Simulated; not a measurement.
SnTe2:
```
SnTe2
1.0
    2.06968     1.19493     6.16299
   -2.06968     1.19493     6.16299
    0.00000    -2.38986     6.16299
Sn Te
1 2
Direct
  0.00000   0.00000   0.00000
  0.23498   0.23498   0.23498
  0.76502   0.76502   0.76502
```

Relaxed with PBE+D3(BJ). Special points in fractions of this cell's reciprocal vectors: Γ (0.000, 0.000, 0.000); T (0.500, 0.500, 0.500); H2 (0.808, 0.192, 0.500); H0 (0.500, -0.192, 0.192); L (0.500, 0.000, 0.000); S0 (0.346, -0.346, 0.000); S2 (0.654, 0.000, 0.346); F (0.500, 0.000, 0.500).

Task: List the band energies nearest the Fermi level at these points for PBE+D3(BJ) (plane waves, PAW).

Result: In eV from the Fermi level; about four levels below and three above (degenerate sets whole), none deeper than 8.9 eV; points with the same levels are listed once.

| k | below | above |
|---|---|---|
| Γ | -0.45 -0.45 -0.24 0.00 | 2.89 2.89 2.93 |
| T | -1.15 -1.15 -0.04 -0.04 | 2.37 2.49 3.01 3.01 |
| H2 | -3.59 -3.40 -1.50 -1.35 | 0.76 2.57 4.79 |
| L | -3.05 -2.72 -2.02 -1.58 | 0.59 2.19 4.84 |
| S0 | -4.19 -2.90 -2.18 -0.96 | 0.66 3.30 4.12 |
| F | -2.77 -2.02 -1.59 -0.06 | 0.12 2.62 3.02 |

Space group R-3m. The cell is a constructed one: a structure type filled with these elements; neither database checked (COD, Materials Project) lists it. Its standing as an ambient phase is unchecked. The PBE+D3(BJ) relaxation kept the symmetry of its start; its stability against distortions is not shown here. Spin–orbit coupling is left out wherever it is not named.

Potentials: the earlier of the program's two PAW sets.
